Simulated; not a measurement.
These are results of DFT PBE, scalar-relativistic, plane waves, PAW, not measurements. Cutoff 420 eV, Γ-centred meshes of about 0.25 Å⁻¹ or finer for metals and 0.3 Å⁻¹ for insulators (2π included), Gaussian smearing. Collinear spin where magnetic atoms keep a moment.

A search for K3RuO3 relaxed 22 candidates briefly (structure types from databases with the species swapped, cells proposed by chemical analogy and random cells on Wyckoff sites, of up to 14 atoms) and refined the best few, then tested the leader with random kicks and opposed magnetic orders.

Energies over the elements count from the elements' standard structures at the same level (O₂ as a molecule), with no fitted energy shifts.

Task: What did the search find?

Result: Space group Cmcm (No. 63), orthorhombic, a = 9.288 Å, b = 11.174 Å, c = 5.580 Å. K on a site of symmetry m2m has 3 O at 2.69–2.80 Å, 2 O at 2.99 Å and 2 Ru at 3.53 Å; around K on a site of symmetry m lie 4 O at 2.73–2.81 Å, 1 O at 3.00 Å and 3 Ru at 3.43–3.51 Å; Ru is surrounded by 3 O at 1.82–1.89 Å and 8 K at 3.43–3.53 Å; O on a site of symmetry m2m has 1 Ru at 1.89 Å and 5 K at 2.69–2.80 Å; around O on a site of symmetry m lie 1 Ru at 1.82 Å, 3 K at 2.79–2.81 Å and 2 K at 2.99–3.00 Å. It came from a cell proposed by chemical analogy (Cmcm). The next of the refined candidates lies 33 meV/atom higher. Its phonons weren't computed. With its atoms moved at random it came back.

Space group Cmcm (No. 63). a = 9.288 Å, b = 11.174 Å, c = 5.580 Å, α = 90.00°, β = 90.00°, γ = 90.00°
```json
{"atom": "K", "site": "4c", "symmetry": "m2m", "x": "0.5000", "y": "0.8923", "z": "0.2500"}
{"atom": "K", "site": "8g", "symmetry": "..m", "x": "0.2065", "y": "0.8846", "z": "0.7500"}
{"atom": "Ru", "site": "4c", "symmetry": "m2m", "x": "0.5000", "y": "0.3018", "z": "0.2500"}
{"atom": "O", "site": "4c", "symmetry": "m2m", "x": "0.5000", "y": "0.1329", "z": "0.2500"}
{"atom": "O", "site": "8g", "symmetry": "..m", "x": "0.1793", "y": "0.8669", "z": "0.2500"}
```

It is the lowest that this search found, not a proven ground state; larger cells weren't tried, and a mixture of other phases may lie lower. Kohn–Sham gaps at this level usually fall short of measured ones. Small gaps are read on the mesh alone, and bands can cross between its points. The runs of the search kept here took about 160 CPU minutes on Intel(R) Xeon(R) 6975P-C (Granite Rapids), a shared host. Some types were kept out of the candidates beforehand, so the set may lack a known form.
